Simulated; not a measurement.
NaSnN:
```xyz
6
Lattice="3.3315 0.0000 0.0000 -1.6657 2.8852 0.0000 0.0000 0.0000 10.8810" Properties=species:S:1:pos:R:3 pbc="T T T"
Sn     0.0000     0.0000     0.0124
Sn     0.0000     0.0000     5.4529
Na     0.0000     1.9234     2.6594
Na     1.6657     0.9617     8.0999
N      1.6657     0.9617     1.0783
N      0.0000     1.9234     6.5188
```

Relaxed with r²SCAN.

### Question
Map the valence electron density (e/Å³), cut off at 1 on the plane through (0.000, 0.000, 0.001) spanned by u = [0, 0, 1] and v = [1, -1, 0] in lattice vectors, from DFT-r²SCAN with PAW potentials.

### Answer
x is the fraction of u, y of v (the angle between them is 90°; rows are the nearest grid lines); atoms in the plane: Sn at (0.00, 0.00), Sn at (0.50, 0.00), Na at (0.24, 0.33), Na at (0.74, 0.67), N at (0.10, 0.67), N at (0.60, 0.33).
```
|9999210000000012499999921000000001249999|
|9999210000000012499999921000000001249999|
|9994210000000001259999410000000000125999|
|9964321000000001136995210000000000113599|
|5555542100000000123432110000110000011245|
|3479974200000000011211100001453100001123|
|2699999410000000000000000029999710000012|
|2799999620000000000000000049999910000012|
|2799999620000000000000000059999910000012|
|2699999510000000000000000039999910000012|
|2369995210000000000011111012894100000012|
|1235542100000000000112222111121000000011|
|1122221111210000000123554210000000000011|
|1111110128941000000136999521000000000001|
|0000000399999100000169999951000000000000|
|0000000599999100000179999962000000000000|
|0000000499999100000179999962000000000000|
|0000000299997100000169999941000000000000|
|2111000014531000011247997420000000001122|
|4321100001100000112455554210000000012344|
|9952100000000001135996432100000000113699|
|9994100000000001259999421000000000125999|
|9999210000000012499999921000000001249999|
|9999210000000012499999921000000001249999|
```
Scale: ten equal steps from 0.023 (start of '0') to 1.00 (end of '9'), in the order '0123456789'; x runs from 0.000 to 1.00, y from 0.000 (bottom) to 1.00 (top).

The density is the valence pseudo-density with augmentation charge, so density and ELF within about 1 Å of a nucleus are not all-electron values.

Space group P6_3mc. The workflow started from an entry of the Crystallography Open Database (COD, 220 K). Whether it is the stable phase at ambient conditions was not checked. Symmetry was held in the r²SCAN relaxation; its stability against distortions is not shown here. Scalar-relativistic: spin–orbit coupling is off unless named, which matters more the heavier the elements.

Potentials: the later of the program's two PAW sets.
